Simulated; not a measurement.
Q: Name crystals whose computed values (DFT-r²SCAN with PAW potentials) fall in these windows: electron conductivity mass (mₑ) 0.14 to 0.19; gap (eV) 0.42 to 0.51; B₀ by P(V) fit (GPa) 17 to 23.

A: 

| crystal | electron conductivity mass (mₑ) | gap (eV) | B₀ by P(V) fit (GPa) |
|---|---|---|---|
| GeSe, Pnma (Ge on 4c, Se on 4c) | 0.17 | 0.47 | 19.5 |
Others may fit too.

The cell was relaxed under the symmetry of its start. Spin–orbit coupling is left out wherever it is not named.

Potentials: the later of the program's two PAW sets.
